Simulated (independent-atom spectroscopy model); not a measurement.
**Co₃Sn₂: ion backscattering**

Material: Co₃Sn₂, density 9.15 g/cm³ (from a DFT-relaxed cell). Simulated ion backscattering from a thin film (Rutherford cross sections with L'Ecuyer screening, mean atomic weights, no energy loss or resonances); ideal resolution, and atoms about as light as the ion give no peak.

Conditions: 2.3 MeV ⁴He ions, scattering angle 165°.

```
energy (keV)  assignment  relative intensity  kinematic factor  cross section (b/sr)
        1760          Co                43.6            0.7653                 0.730
        2014          Sn               100.0            0.8758                  2.51
```

Q: How do the shares of the listed intensity compare with the atomic fractions?

A: Sn: 69.6 % of the intensity, 40.0 % of the atoms; Co: 30.4 % of the intensity, 60.0 % of the atoms. The Rutherford cross section grows roughly as Z².
